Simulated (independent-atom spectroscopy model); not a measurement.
Simulated microprobe data: single-scattering Monte Carlo (8000 tracks, Dirac elastic cross sections, Joy-Luo stopping), k-ratios against notional pure-element standards, absorption on the way out, no fluorescence or Coster-Kronig feeding. H to Be give no line.

Q: At 15 keV and take-off angle 40° a compound of density 7.058 g/cm³ gives the k-ratios Y Lα 0.121, Ni Kα 0.639, P Kα 0.160. It holds only these elements. What is its simplest formula?

A: The composition follows by iterating the matrix correction: Y₂Ni₁₂P₇, with mass fractions Y 16.2 %, Ni 64.1 %, P 19.7 %. The matrix corrections, mass fraction over k-ratio, are Y 1.34, Ni 1.00, P 1.23; the escaping fractions of the generated X-rays are Y 0.68, Ni 0.99, P 0.70.

Run: 0.66 s of CPU time on 1 thread of Intel(R) Xeon(R) Processor @ 2.60GHz (shared host), peak memory 0.87 GiB. The time includes the standards where they had not yet been cached.
